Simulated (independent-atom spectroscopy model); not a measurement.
# PrZn₃P₃: ion backscattering

Material: PrZn₃P₃, density 5.071 g/cm³ (from a cell in the Crystallography Open Database). Calculated for a thin film: kinematic factor at the mean atomic weight, Rutherford cross section in the laboratory frame with L'Ecuyer screening, area = atoms × cross section. Energy loss, isotope splitting and nuclear resonances are left out, resolution is ideal, and atoms about as light as the ion give no peak.

Input settings:

```yaml
task: "rbs"
elements: ["Pr", "Zn", "P"]
counts: [1, 3, 3]
density: 5.071   # g/cm^3
ion: "He"
ion_energy: 2.0   # MeV
scattering_angle: 160   # deg
```

Conditions: 2 MeV ⁴He ions, scattering angle 160°.

```
energy (keV)  assignment  relative intensity  kinematic factor  cross section (b/sr)
        1208           P                19.0            0.6040                 0.300
        1577          Zn                77.7            0.7884                  1.23
        1791          Pr               100.0            0.8956                  4.73
```
